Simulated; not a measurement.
CdO (rock salt, Fm-3m), plane-wave PAW r²SCAN, all energies at zero smearing, with the estimated change up to a 700 eV cutoff added, with one set of potentials and settings (totals compare only within such a set). Cell of 2 atoms (1 Cd, 1 O): -8836.683 eV.

```
element                            reference phase  E (eV/atom)
-------  -----------------------------------------  -----------
Cd                   P6_3/mmc, 2 atoms in the cell   -8268.1834
O        C2/m, 4 atoms in the cell, spin-polarised    -566.0281
```

Formation energy per atom, worked out: (-8836.683 − 1×(-8268.1834) − 1×(-566.0281))/2 = -1.236 eV/atom (-119 kJ per mol of atoms), at 0 K, without zero-point energy or fitted corrections.

Symmetry was held in the r²SCAN relaxation. The references are the lowest solids computed at this level, not always the standard phases (solids in place of the gases).

Potentials: the later of the program's two PAW sets.
